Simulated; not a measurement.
# Screening candidate structures of Si5Ge2

Method: DFT PBE, scalar-relativistic, plane waves, PAW. Each cell gets a short relaxation within its symmetry: 420 eV, a coarse mesh through Γ, smearing of 0.2 eV, at most 16 steps to 0.08 eV/Å and 0.8 GPa. No spin polarisation. Energies are free energies per atom, good to about 0.1 eV/atom between metallic cells, end volumes are rough, and groups of ends are read at 0.1 Å.

The candidates are structure types from databases with the species swapped and random cells on Wyckoff sites, with guessed sizes.

| # | made from | sites | V start (Å³/atom) |
| --- | --- | --- | --- |
| 1 | random sites (C2/m) | Si 2d, 4e, 4h; Ge 4f | 17.1 |
| 2 | random sites (R3) | Si 3a, 3a, 9b; Ge 3a, 3a | 19.9 |
| 3 | random sites (P6/mmm) | Si 3f, 2e; Ge 2c | 18.7 |
| 4 | random sites (P4/mmm) | Si 2f, 1d, 2g; Ge 1b, 1c | 18.3 |
| 5 | random sites (I-4m2) | Si 8h, 2d; Ge 2b, 2c | 16.0 |
| 6 | Cu5Ge2 cell (R-3m) | Si 6c, 6c, 3a; Ge 6c | 15.7 |
| 7 | random sites (P-6m2) | Si 1d, 1a, 2i, 1e; Ge 2g | 18.6 |
| 8 | random sites (C2/m) | Si 2c, 4h, 4g; Ge 2d, 2a | 20.0 |
| 9 | random sites (R-3m) | Si 9e, 3b, 3a; Ge 6c | 16.8 |
| 10 | random sites (P321) | Si 3e, 2d; Ge 2c | 17.3 |
| 11 | Ga2Te5 cell (I4/m) | Si 8h, 2a; Ge 4d | 17.8 |
| 12 | random sites (Cmmm) | Si 8q, 2c; Ge 4i | 16.8 |
| 13 | random sites (Cmmm) | Si 8p, 2a; Ge 4k | 17.8 |
| 14 | random sites (P4mm) | Si 2c, 2c, 1a; Ge 2c | 18.4 |
| 15 | Rb2Te5 cell (C2/m) | Si 2a, 8j; Ge 4i | 17.8 |
| 16 | random sites (P-1) | Si 1d, 1e, 1a, 1h, 1g; Ge 1f, 1b | 17.3 |
| 17 | random sites (Cmmm) | Si 4i, 4g, 2c; Ge 4l | 17.3 |
| 18 | random sites (Cmmm) | Si 4k, 4j, 2b; Ge 4k | 19.6 |
| 19 | random sites (I4) | Si 2a, 8c; Ge 2a, 2a | 18.5 |
| 20 | random sites (P-62m) | Si 2c, 3g; Ge 2e | 18.7 |
| 21 | random sites (C222) | Si 4k, 2c, 4j; Ge 4h | 17.7 |
| 22 | random sites (P6/mmm) | Si 2d, 3g; Ge 1a, 1b | 19.1 |
| 23 | random sites (P6/mmm) | Si 3f, 2d; Ge 2e | 15.6 |
| 24 | random sites (R-3m) | Si 3b, 6c, 6c; Ge 6c | 18.3 |
| 25 | random sites (P-4m2) | Si 4j, 1c; Ge 2g | 18.1 |
| 26 | Nb2O5 cell (C2/m) | Si 4i, 2a, 4i; Ge 4i | 21.2 |
| 27 | random sites (F-43m) | Si 16e, 4a; Ge 4d, 4c | 19.7 |
| 28 | Ta2O5 cell (Pmmm) | Si 2q, 1h, 1b, 1e; Ge 1d, 1a | 18.5 |
| 29 | random sites (P-62m) | Si 2c, 3g; Ge 2d | 17.4 |

Q: What does the screen give?

A: The lowest end has space group R32 (No. 155) and 23.2 Å³/atom; only candidate 2 reaches it. The lowest start before relaxing, candidate 7, ends 0.22 eV/atom higher, so unrelaxed energies would have misled.

| # | E start (eV/atom) | E end (eV/atom) | end group | V end (Å³/atom) | finished | same end as |
| --- | --- | --- | --- | --- | --- | --- |
| 2 | 0.69 | 0.00 | R32 | 23.2 | yes | - |
| 15 | 0.43 | 0.17 | C2/m | 17.3 | yes | - |
| 14 | 4.84 | 0.20 | P4mm | 17.5 | yes | - |
| 24 | 5.43 | 0.21 | R-3m | 19.5 | yes | - |
| 7 | 0.27 | 0.22 | P-6m2 | 18.9 | yes | - |
| 8 | 2.88 | 0.22 | Cmmm | 18.7 | yes | - |
| 5 | 2.68 | 0.23 | I-4m2 | 17.2 | stopped early | - |
| 6 | 0.43 | 0.23 | R-3m | 18.2 | yes | - |
| 11 | 1.03 | 0.24 | I4/m | 18.8 | yes | - |
| 10 | 7.77 | 0.26 | P321 | 19.0 | stopped early | - |
| 12 | 6.43 | 0.26 | Cmmm | 20.2 | stopped early | - |
| 26 | 1.47 | 0.27 | C2/m | 21.0 | yes | - |
| 9 | 0.39 | 0.28 | R-3m | 16.2 | yes | - |
| 19 | 4.59 | 0.30 | I4 | 20.1 | stopped early | - |
| 16 | 1.69 | 0.34 | Cmmm | 17.9 | yes | - |
| 20 | 1.25 | 0.40 | P-62m | 16.7 | yes | - |
| 25 | 3.12 | 0.42 | P-4m2 | 19.4 | yes | - |
| 23 | 0.56 | 0.43 | P6/mmm | 16.8 | yes | - |
| 18 | 3.51 | 0.47 | Cmmm | 19.9 | stopped early | - |
| 1 | 3.70 | 0.57 | C2/m | 22.4 | yes | - |
| 17 | 4.98 | 0.57 | Cmmm | 29.1 | stopped early | - |
| 21 | 10.51 | 0.62 | C222 | 17.4 | stopped early | - |
| 4 | 0.96 | 0.67 | P4/mmm | 21.9 | yes | - |
| 29 | 3.37 | 0.72 | P-62m | 23.9 | yes | - |
| 13 | 5.84 | 0.77 | Cmmm | 31.2 | yes | - |
| 27 | 1.53 | 0.86 | F-43m | 22.7 | yes | - |
| 28 | 1.53 | 1.01 | Pmmm | 24.7 | yes | - |
| 22 | 4.70 | 1.25 | P6/mmm | 36.5 | yes | - |
| 3 | 6.71 | 1.41 | P6/mmm | 34.5 | yes | - |

Energies count from the lowest end; groups are read at 0.1 Å. Cells stopped early, at the step cap or the time limit, are upper bounds. Ends are matched loosely, so a merged end can be a slightly distorted copy, and ends listed apart can be strained forms of one structure.

The runs shown took about 55 CPU minutes on Intel(R) Xeon(R) Processor @ 2.50GHz (Skylake/Cascade Lake), a shared host. Some structure types and database cells were kept out of the candidates from the start, so a known form may be missing.
